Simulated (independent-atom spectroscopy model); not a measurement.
## X-ray reflectivity of Be / InP

Calculated: specular X-ray reflectivity by Parratt recursion with Névot-Croce roughness and Henke factors; no beam divergence or background; θ is the grazing angle of incidence, not 2θ. Photon energy 6930.3 eV; layers from the top.

```
layer  density (g/cm³)  thickness (nm)  roughness of its top (nm)
   Be              1.7            6.73                       0.32
  InP             4.81       substrate                       0.38
```

```
θ (°)  log₁₀ R
  0.1    -0.01
 0.15    -0.02
  0.2    -0.03
 0.25    -0.06
  0.3    -0.13
 0.35    -0.53
  0.4    -1.37
 0.45    -1.94
  0.5    -2.24
 0.55    -2.32
  0.6    -2.34
 0.65    -2.37
  0.7    -2.42
 0.75    -2.50
  0.8    -2.61
 0.85    -2.74
  0.9    -2.91
 0.95    -3.10
    1    -3.34
 1.05    -3.62
  1.1    -3.96
 1.15    -4.32
  1.2    -4.46
 1.25    -4.31
  1.3    -4.13
 1.35    -4.01
  1.4    -3.94
 1.45    -3.91
  1.5    -3.92
 1.55    -3.97
  1.6    -4.05
 1.65    -4.17
  1.7    -4.33
 1.75    -4.53
  1.8    -4.79
 1.85    -5.12
  1.9    -5.51
 1.95    -5.68
    2    -5.46
 2.05    -5.21
```

The reflectivity stays below one half from 0.35° on. Away from its ends the grid shows 2 minima deeper than 0.02 in log₁₀ R, and log₁₀ R is -5.2 at 2.05°.
